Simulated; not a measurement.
An input and the part of its output that reports the observables at the nuclei.

The cell is a diffraction structure from the COD, relaxed with PBE at fixed cell and then changed (volume scaled by 1.02, ions relaxed).

```yaml
crystal:
  lattice:
    - [3.8237570245, 0.0, 0.0]
    - [0.0, 3.8237570245, 0.0]
    - [0.0, 0.0, 4.8728592124]
  atoms:
    - { symbol: Sn, position: [0.5, 0.0, 0.2422836718] }
    - { symbol: Sn, position: [0.0, 0.5, 0.7577163282] }
    - { symbol: O, position: [0.0, 0.0, 0.0] }
    - { symbol: O, position: [0.5, 0.5, 0.0] }
kpoints:
  mp_grid: { grid: [12, 12, 10] }
scf:
  occupations: { method: fermi_dirac, width: 0.05 }
hamiltonian:
  xc: pbe
  pseudopotentials: { kind: paw }
output:
  forces: true
  stress: true
  populations: true
  efg:
    quadrupole_moments_barn: { Sn: -0.132, O: -0.02558 }
    contact_densities: true
  write_density: true
  write_potential: true
  elf: true
  volumetric_format: npy
relax:
  f_tol: 0.02
  max_steps: 60
```

The quadrupole moment typed for Sn is that of the 23.9 keV Mössbauer state of ¹¹⁹Sn; the ground state has I = 1/2 and no quadrupole moment.

```sh
dft run input.yaml --threads 1 --pin off --max-ram 3072MiB --backend cpu --events-out ev --progress --plain --runs-dir out
```

The run relaxes the ions first, and the block belongs to the relaxed positions.

Of the output, the block on the nuclei alone is shown; the set-up, the SCF iterations, energies, forces and stress are cut. One atom of each set with nearly equal values is shown.

```
--- PAW observables at the nuclei: V_zz in 10²¹ V/m², potentials from the cell's mean, atoms counted from 1 ---
  atom   1  Sn V_zz =   -17.317920   η = 0.0000   by run symmetry: allowed   C_q = +55.2744 MHz
            electrostatic potential = -8172.840873 V   contact ρ = 1236422.698613 e/Å³
  atom   3  O  V_zz =    +0.356906   η = 0.0000   by run symmetry: allowed   C_q = -0.2208 MHz
            electrostatic potential = -625.440260 V   contact ρ = 2159.240274 e/Å³
```

The relaxation (4 steps) took 32 s of wall time (32 s of CPU time) and 0.62 GiB at its peak, on 1 thread of Intel Xeon 6975P-C (Granite Rapids) (x86_64; 16 cores open to the job, memory cap 3.0 GiB, no GPU), a shared host with a load of 0.6 a core.

The run finds no gap above 0.1 eV (a metal, or nearly one), so the gradients can move by 10 % or more with the k-mesh. Without spin–orbit coupling (the program notes it for Sn) the gradients can shift by some per cent, and by up to a factor of two, as the program warns. Semilocal functionals make gaps too small and can close them, so the real compound need not be a metal.
